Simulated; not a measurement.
A plane-wave DFT run (scalar-relativistic PAW potentials unless the input names others): input and command.

```yaml
crystal:
  lattice:
    - [4.01245, 0.0, 0.0]
    - [0.0, 4.01245, 0.0]
    - [0.0, 0.0, 4.172948]
  atoms:
    - { symbol: Sc, position: [0.0, 0.0, 0.0] }
    - { symbol: F, position: [0.5, 0.0, 0.0] }
    - { symbol: F, position: [0.0, 0.5, 0.0] }
    - { symbol: F, position: [0.0, 0.0, 0.5] }
basis:
  ecutwfc: 420
kpoints:
  mp_grid: { grid: [6, 6, 6] }
hamiltonian:
  xc: pbesol
scf:
  occupations: { method: gaussian, width: 0.05 }
  max_iter: 60
output:
  forces: true
  eigenvalues: true
  stress: true
magnetization:
  spin_polarized: 2.5
```

```bash
dft run input.yaml --threads 1 --pin off --max-ram 1228MiB --backend cpu --events-out ev --progress --plain --runs-dir out
```

Problem. Will this input run?

Solution. The program refuses it, because of a value of the wrong type (magnetization.spin_polarized: not typed → 2.5). Without that key it is accepted.

Abridged log:
```
Error: YAML parse error: error: line 25 column 19: invalid boolean (strict mode expects true/false)
  --> <input>:25:19
   |
23 |   stress: true
24 | magnetization:
25 |   spin_polarized: 2.5
   |                   ^ invalid boolean (strict mode expects true/false)
```